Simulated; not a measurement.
Question: Name crystals whose computed values (r²SCAN in a plane-wave PAW code) fall in these windows: B₀ by P(V) fit (GPa) 240 to 300; Θ_D (K) 480 to 690; G_Hill (GPa) 110 to 140.

Answer: 

```csv
crystal,B₀ by P(V) fit (GPa),Θ_D (K),G_Hill (GPa)
"Co3Si, P6_3/mmc (Co on 6h, Si on 2c)",275,580,119
"CoSi, P2_13 (Co on 4a, Si on 4a)",244,664,132
"CoPtO2, R-3m (Co on 3b, Pt on 3a, O on 6c)",256,486,116
"TaO2, rutile",278,500,117
"GaMo3N, anti-perovskite",258,508,121
```
Others may fit too.

Typed or built starts, not in the databases checked: GaMo3N, anti-perovskite. Standing as an ambient phase not checked: Co3Si, P6_3/mmc (Co on 6h, Si on 2c); TaO2, rutile. Began spin-polarised and lost the moments: CoSi, P2_13 (Co on 4a, Si on 4a); GaMo3N, anti-perovskite. All cells were relaxed under the symmetry of their starts (and spin orders); stability against distortions was not tested throughout. Rows with no word on spin ran without spin polarisation; Co3Si is rich in cobalt and may well be ferromagnetic, so its values are those of a non-magnetic state that need not be the ground state. No Hubbard U is applied. Spin–orbit coupling is left out wherever it is not named.

Potentials: the later of the program's two PAW sets.
